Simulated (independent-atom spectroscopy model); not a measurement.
**Ion backscattering of SmSb₁₂Os₄**

Material: SmSb₁₂Os₄, density 9.614 g/cm³ (from a DFT-relaxed cell). Calculated for a thin film: kinematic factor at the mean atomic weight, Rutherford cross section in the laboratory frame with L'Ecuyer screening, area = atoms × cross section. Energy loss, isotope splitting and nuclear resonances are left out, resolution is ideal, and atoms about as light as the ion give no peak.

Conditions: 2 MeV ⁴He ions, scattering angle 120°.

| energy (keV) | assignment | relative intensity | kinematic factor | cross section (b/sr) |
| --- | --- | --- | --- | --- |
| 1812 | Sb | 100.0 | 0.9061 | 5.93 |
| 1846 | Sm | 12.3 | 0.9232 | 8.74 |
| 1878 | Os | 73.6 | 0.9388 | 13.1 |
